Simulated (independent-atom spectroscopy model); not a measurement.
## Ion backscattering of CeAl₂Au₂

Material: CeAl₂Au₂, density 9.596 g/cm³ (from a DFT-relaxed cell). Simulated ion backscattering from a thin film (Rutherford cross sections with L'Ecuyer screening, mean atomic weights, no energy loss or resonances); ideal resolution, and atoms about as light as the ion give no peak.

Conditions: 1 MeV ⁴He ions, scattering angle 150°.

| energy (keV) | assignment | relative intensity | kinematic factor | cross section (b/sr) |
| --- | --- | --- | --- | --- |
| 572 | Al | 2.7 | 0.5724 | 0.965 |
| 899 | Ce | 27.2 | 0.8988 | 19.6 |
| 927 | Au | 100.0 | 0.9270 | 35.9 |

Question: How do the shares of the listed intensity compare with the atomic fractions?

Answer: Au: 77.0 % of the intensity, 40.0 % of the atoms; Ce: 21.0 % of the intensity, 20.0 % of the atoms; Al: 2.1 % of the intensity, 40.0 % of the atoms. The Rutherford cross section grows roughly as Z².
